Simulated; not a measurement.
CmPd3 (AuCu3-type structure)

Level of theory: DFT, r²SCAN, scalar-relativistic, collinear spin; plane waves to 500 eV with PAW datasets, 8×8×8 k-mesh, Gaussian smearing of 0.05 eV. The datasets are the program's generated set soft_2.

```yaml
crystal:
  lattice:
    - [4.13813, 0.00000, 0.00000]
    - [0.00000, 4.13813, 0.00000]
    - [0.00000, 0.00000, 4.13813]
  atoms:
    - { symbol: Cm, position: [0.00000, 0.00000, 0.00000] }
    - { symbol: Pd, position: [0.00000, 0.50000, 0.50000] }
    - { symbol: Pd, position: [0.50000, 0.50000, 0.00000] }
    - { symbol: Pd, position: [0.50000, 0.00000, 0.50000] }
```

The start was a prototype's sites filled with these elements; the Crystallography Open Database holds the compound in this structure.

Magnetic state: ferromagnetic, site spin moments Cm 6.75 μB.

The run above is the reference. The same cell was run again with other input settings; several of them aren't fit for production, so the rows show the settings' effect and aren't properties of the material.

```tsv
keys changed	outcome	ΔE (meV/atom)	P (GPa)	gap on the mesh (eV)	cell moment (μB)	largest force component (eV/Å)	SCF iterations	rough core-seconds	new warnings
none (reference)	converged	0.0	0.0	metal	7.03	0.000	–	–	–
hamiltonian.xc: "r2scan" → "lda"; scf.lower_state_search: "light"; scf.initial_density.chi_scale: 0.1	converged	–	-9.5	metal	6.98	0.000	12	22	–
basis.xc_grid: 4	converged	0.0	0.0	metal	7.03	0.000	17	50	–
scf.lower_state_search: "standard"	converged	0.0	0.0	metal	7.03	0.000	17	50	–
```

These changes also left energy (to 0.1 meV/atom), pressure, gap, moment and forces as in the reference: accuracy: "medium" | scf.mixing.algorithm: "msr1"; scf.mixing.beta: 0.5.

ΔE is the energy with the smearing extrapolated to zero. It is left out where the change alters the Hamiltonian or the spin treatment. The varied runs start from atomic densities (corrected by the program's trained start where that serves), with the default search for lower states unless a row changes it, while the reference went on from a saved state, so a magnet may end in another state whatever the setting.

Task: What happens with these changes: hamiltonian.dispersion: "d3bj"; scf.mixing.algorithm: "msr1"; scf.mixing.beta: 0.5?

Result: outcome converged, P (GPa) -3.6, gap on the mesh (eV) metal, cell moment (μB) 7.03, largest force component (eV/Å) 0.000, SCF iterations 11, rough core-seconds 40, new warnings dispersion damping borrowed.

Task: What happens with these changes: kpoints.mp_grid.grid: [8, 8, 8] → [10, 10, 10]?

Result: outcome converged, ΔE (meV/atom) -1.8, P (GPa) 0.0, gap on the mesh (eV) metal, cell moment (μB) 7.11, largest force component (eV/Å) 0.000, SCF iterations 17, rough core-seconds 70.

The pair part of a dispersion correction pulls inward (a three-body part mostly pushes out), and in metals and ionic crystals with large ions it often overbinds.

2 further runs (cut off, refused for memory, with changed atoms or starts, or in doubt) are left out.

Of the reference: Without a U the 5f levels of Cm lie too near the Fermi level, so their share of the states there, and what hangs on it, is overstated. No spin–orbit coupling, a notable omission for heavy elements. The run wasn't fully tested for a lower electronic state. Site moments are of spin, integrated over atomic spheres. No antiparallel order was tried.

Hardware for the timed runs behind this: 4 threads of Arm Neoverse V2. The hosts were shared with other jobs. The program was a development build.
